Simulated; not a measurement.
A run. Input:

Input:
```yaml
crystal:
  lattice:
    - [11.0148367592, 0.0, 0.0]
    - [0.0, 3.7901928872, 0.0]
    - [0.0, 0.0, 4.589262398]
  atoms:
    - { symbol: Ge, position: [0.1254442677, 0.25, 0.1177330688] }
    - { symbol: Ge, position: [0.8745557323, 0.75, 0.8822669312] }
    - { symbol: Ge, position: [0.3745557323, 0.75, 0.6177330688] }
    - { symbol: Ge, position: [0.6254442677, 0.25, 0.3822669312] }
    - { symbol: Se, position: [0.8511863865, 0.25, 0.5125321416] }
    - { symbol: Se, position: [0.1488136135, 0.75, 0.4874678584] }
    - { symbol: Se, position: [0.6488136135, 0.75, 0.0125321416] }
    - { symbol: Se, position: [0.3511863865, 0.25, 0.9874678584] }
kpoints:
  mp_grid: { grid: [3, 6, 5] }
hamiltonian:
  xc: r2scan
  dispersion: d4
  pseudopotentials: { paw: { folder: ./paw }, kind: paw }
scf:
  occupations: { method: fixed }
output:
  optics: { e_range: [0.0, 15.0], de: 0.05, sigma: 0.1, bands: { spectra_wanted_up_to: 12 eV } }
```

Output (shortened):

```
output.optics: the spectra are integrated over the Brillouin zone by k·p interpolation around the k-points, where levels, occupations, output.optics.sigma and …
Pseudopotential: Ge, paw, valence charge 14
Pseudopotential: Se, paw, valence charge 16
Functional definition: r2SCAN
Crystal: 8 atoms, lattice volume = 191.594 Å³
Basis set: ecut = 500 eV, 4829 PW (Γ), exchange–correlation on 324×120×144 points (64 copies of the dense FFT grid, shifted against one another)
Bands: 72, of which v1, the nominal top of the filled ones, is band 60 counted from 1 (59 counted from 0)
Symmetry: 8 space group operations
Space group: Pnma (ITA 62), of the structure as read, at distance tolerance 5.8e-5 Å
k-points: 24 of 90
iter 1 solved again at ethr=2.84e-3 eV; its pass at ethr=3.10e-3 eV (dr2=3.40e0 eV) is discarded
SCF iter   1: F=—  HF=-39127.605748 eV  |F-HF|=—  |Δ(HF+E_count)|=         —  Δρ=3.82e-2  dr2=3.40e0  dr2_τ=1.16e-2  ethr=2.84e-3  ⟨swp⟩=1.0  Hψ=7211  notcnv=0  defer=121
preconditioner: auto → Resta (q_TF=auto, 2.524 Å⁻¹)
SCF iter   2: F=—  HF=-39126.968031 eV  |F-HF|=—  |Δ(HF+E_count)|=   6.38e-1  Δρ=1.89e-2  dr2=5.75e-1  dr2_τ=5.96e-3  ethr=2.83e-3  ⟨swp⟩=3.1  Hψ=2709  notcnv=0  defer=151
SCF iter   3: F=—  HF=-39126.901116 eV  |F-HF|=—  |Δ(HF+E_count)|=   6.69e-2  Δρ=7.05e-3  dr2=8.15e-2  dr2_τ=1.02e-3  ethr=4.79e-4  ⟨swp⟩=3.0  Hψ=3502  notcnv=0  defer=218
SCF iter   4: F=—  HF=-39126.904298 eV  |F-HF|=—  |Δ(HF+E_count)|=   3.18e-3  Δρ=2.16e-3  dr2=9.27e-3  dr2_τ=1.29e-4  ethr=6.79e-5  ⟨swp⟩=2.8  Hψ=2651  notcnv=0  defer=240
SCF iter   5: F=—  HF=-39126.907595 eV  |F-HF|=—  |Δ(HF+E_count)|=   3.30e-3  Δρ=4.69e-4  dr2=4.41e-4  dr2_τ=6.20e-6  ethr=7.73e-6  ⟨swp⟩=2.0  Hψ=2136  notcnv=0  defer=240
SCF iter   6: F=—  HF=-39126.907779 eV  |F-HF|=—  |Δ(HF+E_count)|=   1.84e-4  Δρ=9.69e-5  dr2=1.29e-5  dr2_τ=2.90e-7  ethr=3.67e-7  ⟨swp⟩=2.0  Hψ=3094  notcnv=0  defer=240
SCF iter   7: F=—  HF=-39126.907783 eV  |F-HF|=—  |Δ(HF+E_count)|=   4.19e-6  Δρ=2.84e-5  dr2=2.16e-6  dr2_τ=5.48e-8  ethr=1.08e-8  ⟨swp⟩=2.0  Hψ=3046  notcnv=0  defer=122
SCF iter   8: F=—  HF=-39126.907864 eV  |F-HF|=—  |Δ(HF+E_count)|=   8.11e-5  Δρ=1.30e-5  dr2=2.84e-7  dr2_τ=6.59e-9  ethr=1.80e-9  ⟨swp⟩=2.0  Hψ=3068  notcnv=0  defer=122
SCF iter  12: F=-39126.907864 eV  HF=-39126.907864 eV  |F-HF|=0.00e0  |Δ(HF+E_count)|=  2.91e-11  Δρ=3.80e-8  dr2=1.92e-12  dr2_τ=6.13e-14  ethr=1.00e-12  ⟨swp⟩=10.0  Hψ=6320  notcnv=0
SCF 1 converged in 12 iterations: F = -39126.907864 eV  dr2 = 1.92e-12
NSCF: frozen V_eff on 24 k-points
Optics k sum: 0 of 24 k-points
Optics k sum: 2 of 24 k-points
Optics k sum: 3 of 24 k-points
Optics k sum: 4 of 24 k-points
Optics k sum: 5 of 24 k-points
Optics k sum: 6 of 24 k-points
Optics k sum: 8 of 24 k-points
Optics k sum: 9 of 24 k-points
Optics k sum: 10 of 24 k-points
Optics k sum: 11 of 24 k-points
Optics k sum: 12 of 24 k-points
Optics k sum: 14 of 24 k-points
Optics k sum: 15 of 24 k-points
Optics k sum: 16 of 24 k-points
Optics k sum: 17 of 24 k-points
Optics k sum: 18 of 24 k-points
Optics k sum: 20 of 24 k-points
Optics k sum: 21 of 24 k-points
Optics k sum: 22 of 24 k-points
Optics k sum: 23 of 24 k-points
Optics k sum: 24 of 24 k-points
Optics k sum: 0 of 24 k-points
Optics k sum: 2 of 24 k-points
Optics k sum: 3 of 24 k-points
Optics k sum: 4 of 24 k-points
Optics k sum: 5 of 24 k-points
Optics k sum: 6 of 24 k-points
Optics k sum: 8 of 24 k-points
Optics k sum: 9 of 24 k-points
Optics k sum: 10 of 24 k-points
Optics k sum: 11 of 24 k-points
Optics k sum: 12 of 24 k-points
Optics k sum: 14 of 24 k-points
Optics k sum: 15 of 24 k-points
Optics k sum: 16 of 24 k-points
Optics k sum: 17 of 24 k-points
Optics k sum: 18 of 24 k-points
Optics k sum: 20 of 24 k-points
Optics k sum: 21 of 24 k-points
Optics k sum: 22 of 24 k-points
Optics k sum: 23 of 24 k-points
Optics k sum: 24 of 24 k-points
NSCF: frozen V_eff on 1 k-points
NSCF: frozen V_eff on 1 k-points
NSCF: frozen V_eff on 1 k-points
NSCF: frozen V_eff on 1 k-points
NSCF: frozen V_eff on 1 k-points
NSCF: frozen V_eff on 1 k-points
output.optics: what the bands over the 112 summed would add to eps1, eps2 and the energy-loss function is held between a lower and an upper bound (7 Lanczos …
SCF converged after 12 iterations
Free energy (F): -39126.907864 eV
Harris-Foulkes:  -39126.907864 eV  (|F-HF|=0.00e0)
Internal energy: -39126.907864 eV  (E = F + TS)
E sigma→0 (E₀):  -39126.907864 eV
Fermi energy:    7.671252 eV
--- Per-component energies (eV) ---
  E_band       = -2264.275381
  E_kinetic    = 807.502496
  E_local      = -19335.846748  (includes V_loc(G=0)·N_el)
  E_nonlocal   = -563.901304
  E_hartree    = 9711.453659
  E_xc         = -588.240003
  E_vxc        = -663.442493  (∫ρ·V_xc dr)
  E_paw        = -16646.840918  (= ΣΔE_a)
  E_vpaw       = -1965.505704  (= ΣTr[D̂ρ^β])
  E_aug_tail   = -0.000035  (compensation charges beyond the density's cutoff)
  E_vtau       = 34.011078  (kinetic-family band-sum trace: ∫τ·v_τ [+ j·A + Jᵃ·Aᵃ] dr)
  E_ewald      = -12498.522990
  E_disp       = -1.109940  (pairwise vdW)
  E_core_change = -11.402083  (= ΣΔE_core)
  E_smearing   =  0.000000  (= −TS)
  E_closure    =  0.000000  (closes the sum)
  Σ components = -39126.907864   (vs F -39126.907864, Δ=0.00e0)
  [band-id]    e_kinetic+e_local+e_nonlocal+2·e_hartree+e_vxc+e_vpaw+e_augmentation_tail+e_vtau = -2264.275391   (vs E_band -2264.275381, Δ=-9.71e-6)
--- Band table (eV; the first three rows and the last of 24) ---
  k-point 0: bands = ["-40.8423", "-40.8422", "-40.8421", "-40.8420", "-40.8402", "-40.8401", "-40.8398", "-40.8397", "-40.7974", "-40.7972", "-40.7971", "-40.7968", "-40.7908", "-40.7906", "-40.7906", "-40.7904", "-40.7773", "-40.7772", "-40.7767", …
  k-point 1: bands = ["-40.8423", "-40.8422", "-40.8421", "-40.8420", "-40.8402", "-40.8401", "-40.8398", "-40.8398", "-40.7974", "-40.7972", "-40.7971", "-40.7969", "-40.7908", "-40.7906", "-40.7906", "-40.7904", "-40.7772", "-40.7771", "-40.7768", …
  k-point 2: bands = ["-40.8422", "-40.8422", "-40.8421", "-40.8421", "-40.8401", "-40.8400", "-40.8399", "-40.8399", "-40.7973", "-40.7972", "-40.7971", "-40.7969", "-40.7907", "-40.7907", "-40.7905", "-40.7905", "-40.7771", "-40.7770", "-40.7769", …
  k-point 23: bands = ["-40.8423", "-40.8423", "-40.8423", "-40.8423", "-40.8394", "-40.8394", "-40.8394", "-40.8394", "-40.7971", "-40.7971", "-40.7971", "-40.7971", "-40.7908", "-40.7908", "-40.7907", "-40.7907", "-40.7767", "-40.7767", "-40.7767", …
```

Cost: very roughly 5 core-minutes on shared cores.

Symmetry was held in the r²SCAN+D4 relaxation. Spin–orbit coupling is left out wherever it is not named.

Potentials: the earlier of the program's two PAW sets. The files were generated under PBE; for other functionals the program regenerates the frozen cores, and for LDA and PBEsol the local potential too.

The program is a plane-wave DFT code.
